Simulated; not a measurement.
Consider the following.

CeO₂ (fluorite, space group No. 225), a = 5.3587 Å, b = 5.3587 Å, c = 5.3587 Å, α = 90.00°, β = 90.00°, γ = 90.00°; the cell used has 3 atoms.

This is the LDA-relaxed structure.

Problem. All from LDA (plane waves, PAW), unless another level is named. Estimate the hole effective mass.

Solution. 1.1, 1.2, 1.9 mₑ (principal values).

Problem. And the smallest direct gap on the standard path?

Solution. 2.12 eV.

Problem. Predict the formation energy from the elements (no fitted shifts).

Solution. -3.58 eV/atom.

Problem. And the weight of the valence-edge state by species (Voronoi cells)?

Solution. O 85 %, Ce 15 %.

Problem. Predict the valence-band maximum.

Solution. on the K–Γ line, 28 % of the way from K.

Problem. And the weight of the conduction-edge state by species (Voronoi cells)?

Solution. Ce 93 %, O 7 %.

Space group Fm-3m (fluorite). Symmetry was held in the LDA relaxation; phonons on a q-mesh show no instability. No spin polarisation was allowed. The 4f shell is in the valence. No Hubbard U is applied. The references are the lowest solids computed at this level, not always the standard phases (solids in place of the gases). Scalar-relativistic: spin–orbit coupling is off unless named, which matters more the heavier the elements.

Potentials: the later of the program's two PAW sets.
